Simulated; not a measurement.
A starting guess for CaF₂:

```xyz
3
Lattice="0.0000 2.7315 2.7315 2.7315 0.0000 2.7315 2.7315 2.7315 0.0000" Properties=species:S:1:pos:R:3 pbc="T T T"
Ca     0.0000     0.0000     0.0000
F      1.3658     1.3658     1.3658
F      4.0973     4.0973     4.0973
```

Q: What pressure does DFT-PBE with PAW potentials find here?

A: 2.2 GPa.

Q: Cell and atoms are relaxed under the start's symmetry. What changes?

A: The volume grows by 2.6 % and the energy changes by -2 meV/atom; space group Fm-3m. Structure at the end of this first relaxation, on an 8×8×8 k-mesh:
```xyz
3
Lattice="0.0000 2.7552 2.7552 2.7552 0.0000 2.7552 2.7552 2.7552 0.0000" Properties=species:S:1:pos:R:3 pbc="T T T"
Ca     0.0000     0.0000     0.0000
F      1.3776     1.3776     1.3776
F      4.1328     4.1328     4.1328
```

The PBE relaxation kept the symmetry of its start.

Potentials: the later of the program's two PAW sets.
